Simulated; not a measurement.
# AcP in the rocksalt structure

Computed with an electronic-structure code (plane waves, PAW, 600 eV cutoff): r²SCAN, scalar-relativistic, no spin polarisation, Γ-centred 10×10×10 mesh, 0.05 eV Gaussian smearing. The datasets are the program's generated set soft_2.

```
Ac P
1.0
     0.00000    3.15649    3.15649
     3.15649    0.00000    3.15649
     3.15649    3.15649    0.00000
Ac P
1 1
Direct
  0.50000 0.50000 0.50000
  0.00000 0.00000 0.00000
```

This is a trial structure made by placing the elements on a prototype's sites, so it needn't be the stable form.

The cell is relaxed to zero pressure at this level.

The cell has space group Fm-3m (read at 0.01 Å). In it the stress is 0.00, 0.00, 0.00, 0.00, 0.00, 0.00 GPa and the largest force component 0.000 eV/Å. Each change below starts from this cell, without further relaxation. Stress is in GPa, positive in compression, in the order xx, yy, zz, yz, xz, xy; energies are counted from the cell above.

**Question.** One atom was moved along a Cartesian axis, and these forces appeared. Which atom, and about how far?
```tsv
atom	Fx (eV/Å)	Fy	Fz
Ac1	0.177	0.000	0.000
P2	-0.177	0.000	0.000
```

**Answer.** Atom 2 (P) is moved by 0.08 Å along x; the energy changes by 6.7 meV per cell. Moving the other atom the opposite way is the same thing.

**Question.** What stress follows from an engineering strain of 1 % in yy, atoms carried along?

**Answer.** -0.26, -1.47, -0.26, 0.00, 0.00, 0.00 GPa; the energy changes by 2.9 meV per cell.
The change of the stress over the strain gives a clamped-atom stiffness of about 147 GPa for this component, a secant value that lies under the elastic constant in tension and over it in compression, by several per cent for each per cent of strain.
In a harmonic crystal the energy would rise by V(½Cε² − σ₀ε), with σ₀ the stress of the unstrained cell, = 2.9 meV, which matches.

**Question.** All atoms and the cell are disturbed at random:
```xyz
2
Lattice="0.0091 3.1616 3.1550 3.1633 -0.0019 3.1660 3.1639 3.1733 -0.0026" Properties=species:S:1:pos:R:3 pbc="T T T"
Ac    3.1375    3.1702    3.2195
P     0.0306   -0.0037   -0.0603
```
Give the energy change, the stress and the forces.

**Answer.** 20.8 meV per cell; stress -0.25, -0.86, 0.36, 0.13, 0.01, -0.10 GPa. The gap on the mesh goes from 0.39 eV to 0.51 eV.
```
atom  Fx (eV/Å)      Fy      Fz
 Ac1      0.132  -0.012  -0.288
  P2     -0.132   0.012   0.288
```

Scalar-relativistic only: spin–orbit splittings of the heavy atoms' levels are missing.

Cost: 4 timed runs behind this (r2SCAN single point; inputs of 2 atoms) took 8.5 to 55 s of wall time each, on 2 threads of Intel Xeon Platinum 8488C (Sapphire Rapids). Launch command: `dft run input.yaml --threads 2 --pin off --max-ram 3072MiB --backend cpu --events-out ev --progress --plain --runs-dir out`. The hosts were shared, and the program was a development build.
